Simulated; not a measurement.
A run. Input:

Input:
```yaml
crystal:
  lattice:
    - [4.5855202266, 0.0, 0.0]
    - [-2.2927601133, 3.9711770058, 0.0]
    - [0.0, 0.0, 7.5186565776]
  atoms:
    - { symbol: Cd, position: [0.3333333333, 0.6666666667, 0.0002852977] }
    - { symbol: Cd, position: [0.6666666667, 0.3333333333, 0.5002852977] }
    - { symbol: Te, position: [0.3333333333, 0.6666666667, 0.3747147023] }
    - { symbol: Te, position: [0.6666666667, 0.3333333333, 0.8747147023] }
kpoints:
  mp_grid: { grid: [7, 7, 4] }
basis: { xc_grid: 2 }
hamiltonian:
  xc: pbesol
  pseudopotentials: { paw: { folder: ./paw }, kind: paw }
scf:
  occupations: { method: gaussian, width: 0.01 }
relax:
  f_tol: 0.002
  max_steps: 60
  cell: { stress_tol: 0.008 }
output: { eigenvalues: true }
```

Output (shortened):

```
Pseudopotential: Cd, paw, valence charge 20
Pseudopotential: Te, paw, valence charge 16
Functional definition: PBEsol
Crystal: 4 atoms, lattice volume = 136.914 Å³
Basis set: ecut = 420 eV, 2707 PW (Γ), exchange–correlation on 64×64×108 points (8 copies of the dense FFT grid, shifted against one another)
Bands: 44, of which v1, the nominal top of the filled ones, is band 36 counted from 1 (35 counted from 0)
Symmetry: 12 space group operations
Space group: P63mc (ITA 186), of the structure as read, at distance tolerance 5.2e-5 Å
k-points: 24 of 196 (time reversal used)
SCF iter   1: F=—  HF=-30173.057580 eV  |F-HF|=—  |Δ(HF+E_count)|=         —  Δρ=1.98e-2  dr2=3.81e-1  ethr=3.10e-3  ⟨swp⟩=8.6  Hψ=4559  notcnv=0
preconditioner: auto → Resta (q_TF=auto, 2.451 Å⁻¹)
SCF iter   2: F=—  HF=-30172.981097 eV  |F-HF|=—  |Δ(HF+E_count)|=   7.65e-2  Δρ=9.83e-3  dr2=9.96e-2  ethr=5.30e-4  ⟨swp⟩=3.1  Hψ=2249  notcnv=0  defer=61
SCF iter   3: F=—  HF=-30172.981575 eV  |F-HF|=—  |Δ(HF+E_count)|=   4.78e-4  Δρ=3.53e-3  dr2=1.40e-2  ethr=1.38e-4  ⟨swp⟩=3.0  Hψ=1798  notcnv=0  defer=61
SCF iter   4: F=—  HF=-30172.980872 eV  |F-HF|=—  |Δ(HF+E_count)|=   7.03e-4  Δρ=6.28e-4  dr2=7.89e-4  ethr=1.95e-5  ⟨swp⟩=2.3  Hψ=1562  notcnv=0  defer=61
SCF iter   5: F=—  HF=-30172.981296 eV  |F-HF|=—  |Δ(HF+E_count)|=   4.24e-4  Δρ=2.64e-4  dr2=1.73e-4  ethr=1.10e-6  ⟨swp⟩=2.8  Hψ=1953  notcnv=0  defer=61
SCF iter   6: F=—  HF=-30172.981542 eV  |F-HF|=—  |Δ(HF+E_count)|=   2.45e-4  Δρ=6.66e-5  dr2=9.42e-6  ethr=2.41e-7  ⟨swp⟩=2.0  Hψ=1550  notcnv=0  defer=61
SCF iter   7: F=—  HF=-30172.981609 eV  |F-HF|=—  |Δ(HF+E_count)|=   6.76e-5  Δρ=1.40e-5  dr2=3.56e-7  ethr=1.31e-8  ⟨swp⟩=2.0  Hψ=1460  notcnv=0  defer=61
SCF iter   8: F=-30172.981611 eV  HF=-30172.981610 eV  |F-HF|=4.74e-8  |Δ(HF+E_count)|=   1.38e-6  Δρ=3.06e-6  dr2=1.88e-8  ethr=1.39e-10  ⟨swp⟩=12.8  Hψ=5374  notcnv=0
SCF 1 converged in 8 iterations: F = -30172.981611 eV  dr2 = 1.88e-8
relax step   1: F+E_penalty+E_count = -30172.98161054 eV  Δ(F+E_penalty+E_count) = +0.000e0 eV  max|allowed force component| = 9.134e-4 eV/Å  Δτ_max = 0.0000 Å  P = -0.055 GPa  Ω = 136.914 Å³  (8 SCF iters, dr2 threshold 1.00e-7 eV, accepted)
Crystal: 4 atoms, lattice volume = 136.616 Å³
Basis set: ecut = 420 eV, 2683 PW (Γ), exchange–correlation on 64×64×108 points (8 copies of the dense FFT grid, shifted against one another)
iter 1 solved again at ethr=2.07e-8 eV; its pass at ethr=3.10e-3 eV (dr2=1.49e-5 eV) is discarded
SCF iter   1: F=—  HF=-30172.981631 eV  |F-HF|=—  |Δ(HF+E_count)|=         —  Δρ=5.03e-5  dr2=2.69e-6  ethr=2.07e-8  ⟨swp⟩=3.3  Hψ=5437  notcnv=0
preconditioner: auto → Resta (q_TF=auto, 2.452 Å⁻¹)
SCF iter   2: F=—  HF=-30172.981673 eV  |F-HF|=—  |Δ(HF+E_count)|=   4.16e-5  Δρ=2.44e-5  dr2=8.64e-7  ethr=3.73e-9  ⟨swp⟩=2.2  Hψ=1299  notcnv=0
SCF iter   3: F=—  HF=-30172.981673 eV  |F-HF|=—  |Δ(HF+E_count)|=   1.34e-7  Δρ=8.84e-6  dr2=1.33e-7  ethr=1.20e-9  ⟨swp⟩=2.0  Hψ=1177  notcnv=0
SCF iter   4: F=—  HF=-30172.981673 eV  |F-HF|=—  |Δ(HF+E_count)|=   3.58e-8  Δρ=2.89e-6  dr2=2.13e-8  ethr=1.84e-10  ⟨swp⟩=2.0  Hψ=1870  notcnv=0
SCF iter   5: F=-30172.981673 eV  HF=-30172.981673 eV  |F-HF|=2.90e-9  |Δ(HF+E_count)|=   2.61e-8  Δρ=7.22e-7  dr2=1.36e-9  ethr=1.11e-11  ⟨swp⟩=5.2  Hψ=3515  notcnv=0
SCF 2 converged in 5 iterations: F = -30172.981673 eV  dr2 = 1.36e-9
relax step   2: F+E_penalty+E_count = -30172.98167312 eV  Δ(F+E_penalty+E_count) = -6.258e-5 eV  max|allowed force component| = 5.825e-4 eV/Å  Δτ_max = 0.0002 Å  P = +0.034 GPa  Ω = 136.616 Å³  energy of the carried Pulay correction = +4.249e-5 eV  (5 SCF …
Crystal: 4 atoms, lattice volume = 136.729 Å³
iter 1 solved again at ethr=3.19e-9 eV; its pass at ethr=3.10e-3 eV (dr2=2.30e-6 eV) is discarded
SCF iter   1: F=—  HF=-30172.981645 eV  |F-HF|=—  |Δ(HF+E_count)|=         —  Δρ=1.92e-5  dr2=3.78e-7  ethr=3.19e-9  ⟨swp⟩=3.2  Hψ=5274  notcnv=0
preconditioner: auto → Resta (q_TF=auto, 2.452 Å⁻¹)
SCF iter   2: F=—  HF=-30172.981669 eV  |F-HF|=—  |Δ(HF+E_count)|=   2.40e-5  Δρ=9.24e-6  dr2=1.15e-7  ethr=5.25e-10  ⟨swp⟩=2.5  Hψ=1500  notcnv=0
SCF iter   3: F=—  HF=-30172.981669 eV  |F-HF|=—  |Δ(HF+E_count)|=   5.12e-9  Δρ=3.29e-6  dr2=1.72e-8  ethr=1.60e-10  ⟨swp⟩=1.5  Hψ=1135  notcnv=0
SCF iter   4: F=-30172.981669 eV  HF=-30172.981669 eV  |F-HF|=1.76e-9  |Δ(HF+E_count)|=   1.20e-9  Δρ=1.01e-6  dr2=2.48e-9  ethr=4.15e-12  ⟨swp⟩=4.1  Hψ=4728  notcnv=0
SCF 3 converged in 4 iterations: F = -30172.981669 eV  dr2 = 2.48e-9
relax step   3: F+E_penalty+E_count = -30172.98166903 eV  Δ(F+E_penalty+E_count) = +4.083e-6 eV  max|allowed force component| = 1.682e-6 eV/Å  Δτ_max = 0.0001 Å  P =  0.000 GPa  Ω = 136.729 Å³  energy of the carried Pulay correction = +2.630e-5 eV  (4 SCF …
Crystal: 4 atoms, lattice volume = 136.729 Å³
iter 1 solved again at ethr=8.39e-7 eV; its pass at ethr=3.10e-3 eV (dr2=6.04e-4 eV) is discarded
SCF iter   1: F=—  HF=-30172.981639 eV  |F-HF|=—  |Δ(HF+E_count)|=         —  Δρ=2.18e-6  dr2=5.12e-9  ethr=8.39e-7  ⟨swp⟩=3.9  Hψ=7515  notcnv=0
preconditioner: auto → Resta (q_TF=auto, 2.452 Å⁻¹)
SCF iter   2: F=—  HF=-30172.981643 eV  |F-HF|=—  |Δ(HF+E_count)|=   3.87e-6  Δρ=9.86e-7  dr2=1.28e-9  ethr=7.11e-12  ⟨swp⟩=4.0  Hψ=2705  notcnv=0
SCF iter   3: F=—  HF=-30172.981643 eV  |F-HF|=—  |Δ(HF+E_count)|=   1.17e-9  Δρ=4.10e-7  dr2=3.90e-10  ethr=1.77e-12  ⟨swp⟩=3.0  Hψ=1771  notcnv=0
SCF iter   4: F=—  HF=-30172.981643 eV  |F-HF|=—  |Δ(HF+E_count)|=  6.04e-10  Δρ=1.53e-7  dr2=6.35e-11  ethr=1.00e-12  ⟨swp⟩=2.0  Hψ=1368  notcnv=0
SCF iter   5: F=—  HF=-30172.981643 eV  |F-HF|=—  |Δ(HF+E_count)|=  1.13e-10  Δρ=9.64e-8  dr2=9.89e-12  ethr=1.00e-12  ⟨swp⟩=2.0  Hψ=1105  notcnv=0
SCF iter   6: F=-30172.981643 eV  HF=-30172.981643 eV  |F-HF|=0.00e0  |Δ(HF+E_count)|=  3.64e-12  Δρ=2.27e-8  dr2=6.28e-13  ethr=1.00e-12  ⟨swp⟩=6.0  Hψ=5033  notcnv=0
SCF 4 converged in 6 iterations: F = -30172.981643 eV  dr2 = 6.28e-13
relax step   4: F+E_penalty+E_count = -30172.98164260 eV  Δ(F+E_penalty+E_count) = +2.643e-5 eV  max|allowed force component| = 1.440e-6 eV/Å  Δτ_max = 0.0000 Å  P =  0.000 GPa  Ω = 136.729 Å³  stress off target by 7.05e-5 GPa  SCF on the basis re-selected at …
basis re-selected at this cell: Δ(F+E_penalty+E_count) = +2.643e-5 eV, ΔP = +0.000 GPa vs the last step
the relaxation is at rest under the 12 symmetry operations that the run kept from its start: a minimum is not shown …
SCF converged after 6 iterations
Stability not checked: this state was not tested for a lower state beside it, because too few of the mixer's solves of this state at the end of the SCF gave a …
Free energy (F): -30172.981643 eV
Harris-Foulkes:  -30172.981643 eV  (|F-HF|=0.00e0)
Internal energy: -30172.981643 eV  (E = F + TS)
E sigma→0 (E₀):  -30172.981643 eV
Fermi energy:    7.609335 eV
--- Per-component energies (eV) ---
  E_band       = -1591.486315
  E_kinetic    = 1226.494218
  E_local      = -11667.356140  (includes V_loc(G=0)·N_el)
  E_nonlocal   = 383.743673
  E_hartree    = 5485.402823
  E_xc         = -553.151318
  E_vxc        = -594.162059  (∫ρ·V_xc dr)
  E_paw        = -17249.338619  (= ΣΔE_a)
  E_vpaw       = -1911.012447  (= ΣTr[D̂ρ^β])
  E_aug_tail   = 0.000739  (compensation charges beyond the density's cutoff)
  E_ewald      = -7800.210563
  E_core_change = 1.433544  (= ΣΔE_core)
  E_smearing   =  0.000000  (= −TS)
  E_closure    = 0.000000  (closes the sum)
  Σ components = -30172.981643   (vs F -30172.981643, Δ=0.00e0)
  [band-id]    e_kinetic+e_local+e_nonlocal+2·e_hartree+e_vxc+e_vpaw+e_augmentation_tail = -1591.486370   (vs E_band -1591.486315, Δ=-5.47e-5)
--- Forces (eV/Å), atoms counted from 1 ---
  atom   1  Cd     0.00000000     0.00000000    -0.00000143
  atom   2  Cd     0.00000000     0.00000000    -0.00000143
  atom   3  Te     0.00000000     0.00000000     0.00000145
  atom   4  Te     0.00000000     0.00000000     0.00000145
  max |Σ_I F_I| component: 3.06e-8 eV/Å
--- Stress (GPa, compression-positive) ---
       -0.000070       0.000000       0.000000
        0.000000      -0.000070       0.000000
        0.000000       0.000000      -0.000037
  P = ⅓ Tr σ = -0.0001 GPa (-0.001 kbar)
--- Band table (eV; the first three rows and the last of 24) ---
  k-point 0: bands = ["-94.7341", "-94.7341", "-55.8216", "-55.8216", "-55.8216", "-55.8216", "-55.8213", "-55.8213", "-28.7187", "-28.7186", "-28.7167", "-28.7167", "-28.7166", "-28.7166", "-28.7091", "-28.7091", "-28.7087", "-28.7087", "-3.9449", "-3.5406", …
  k-point 1: bands = ["-94.7341", "-94.7341", "-55.8216", "-55.8216", "-55.8216", "-55.8216", "-55.8213", "-55.8213", "-28.7187", "-28.7186", "-28.7167", "-28.7167", "-28.7166", "-28.7166", "-28.7090", "-28.7090", "-28.7088", "-28.7088", "-3.8844", "-3.5972", …
  k-point 2: bands = ["-94.7341", "-94.7341", "-55.8216", "-55.8216", "-55.8216", "-55.8216", "-55.8213", "-55.8213", "-28.7187", "-28.7187", "-28.7167", "-28.7167", "-28.7167", "-28.7167", "-28.7089", "-28.7089", "-28.7089", "-28.7089", "-3.7390", "-3.7390", …
  k-point 23: bands = ["-94.7341", "-94.7341", "-55.8216", "-55.8216", "-55.8216", "-55.8216", "-55.8213", "-55.8213", "-28.7184", "-28.7184", "-28.7167", "-28.7167", "-28.7166", "-28.7166", "-28.7088", "-28.7088", "-28.7087", "-28.7087", "-3.4521", …
--- Relaxed structure (3 steps of the walk, 3 accepted, 1 SCFs on fresh bases) ---
  F+E_penalty+E_count = -30172.98164260 eV   max|allowed force component| = 1.440e-6 eV/Å   (the final SCF, on the basis selected at the relaxed cell)
  cell:  # Å, volume = 136.7295 Å³
    - [4.5834607441687565, 0.0, 0.0]
    - [-2.2917303720843782, 3.9693934416988705, 0.0]
    - [0.0, 0.0, 7.515267987608176]
  atoms:
    - { symbol: Cd, position: [0.33333333333333326, 0.6666666666666665, 0.00027400877731960263] }
    - { symbol: Cd, position: [0.6666666666666666, 0.33333333333333326, 0.5002740087773195] }
    - { symbol: Te, position: [0.33333333333333326, 0.6666666666666665, 0.3747259912226804] }
    - { symbol: Te, position: [0.6666666666666666, 0.33333333333333326, 0.8747259912226805] }
```

Cost: very roughly 27 core-seconds on shared cores.

Space group P6_3mc (wurtzite). The workflow started from a Materials Project entry (that database holds measured and hypothetical structures alike); the Crystallography Open Database copy checked does not list it. It is not the phase usual at ambient conditions (space group No. 216). The cell was relaxed with PBEsol under the symmetry of its start; its stability against distortions is not shown here. Scalar-relativistic: spin–orbit coupling is off unless named, which matters more the heavier the elements.

Potentials: the earlier of the program's two PAW sets. The files were generated under PBE; for other functionals the program regenerates the frozen cores, and for LDA and PBEsol the local potential too.

The program is a plane-wave DFT code.
